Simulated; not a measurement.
## Is this K4Br3 stable against decomposition?

The calculation used DFT PBE, scalar-relativistic, plane waves, PAW. Settings: cutoff 420 eV, Γ-centred meshes spaced at most about 0.3 Å⁻¹, and about 0.25 Å⁻¹ or finer for metals (2π included), Gaussian smearing. No spin polarisation.

Energies over the elements count from the elements' standard structures at the same level, with no fitted energy shifts. The references include crystalline Br.

All energies are static (0 K, no zero-point motion). In K4Br3 Cmmm an odd number of electrons in the primitive cell allows no gap without spin; a larger cell or a magnetic state could open one. A magnetic state wasn't ruled out in cells without spin, among them K4Br3 Cmmm. The reference form of Br is held partly by dispersion forces, which this level lacks.

The competitors are the elements and 2 reference phases of this chemical system (from databases or known types: KBr, KBr3), relaxed at the same level; other known phases may be missing.

The candidate was reached from: random cell.

```cif
data_structure
_symmetry_space_group_name_H-M 'P 1'
_symmetry_Int_Tables_number 1
_cell_length_a 6.7411
_cell_length_b 6.7411
_cell_length_c 8.8445
_cell_angle_alpha 90.000
_cell_angle_beta 90.000
_cell_angle_gamma 91.683
_cell_volume 401.74
loop_
_atom_site_label
_atom_site_type_symbol
_atom_site_fract_x
_atom_site_fract_y
_atom_site_fract_z
_atom_site_occupancy
K1 K 0.25763 0.74237 0.74808 1
K2 K 0.74237 0.25763 0.74808 1
K3 K 0.25763 0.74237 0.25192 1
K4 K 0.74237 0.25763 0.25192 1
Br1 Br 0.50000 0.00000 0.50000 1
Br2 Br 0.00000 0.50000 0.50000 1
Br3 Br 0.50000 0.50000 0.00000 1
```

The lowest competing mixture at this composition:

| phase | space group | source | share of atoms | ΔE_f (eV/atom) |
| --- | --- | --- | --- | --- |
| K | - | element | 0.1429 | -0.0013 |
| KBr | Fm-3m (No. 225) | COD | 0.8571 | -1.769 |

The lowest database cell of K (-0.0013) lies slightly below the reference, hence the non-zero entry.

Q: What are the hull's energy here, the candidate's formation energy and its margin?

A: The hull lies at -1.516 eV/atom, the weighted sum of the last column. The candidate has -1.324 eV/atom, which is 192 meV/atom above it (193 meV/atom from unrounded values). The candidate matches no cell in the subsets of the Crystallography Open Database and the Materials Project at hand. It is metastable at best. Whether it is a true minimum wasn't tested by phonons.
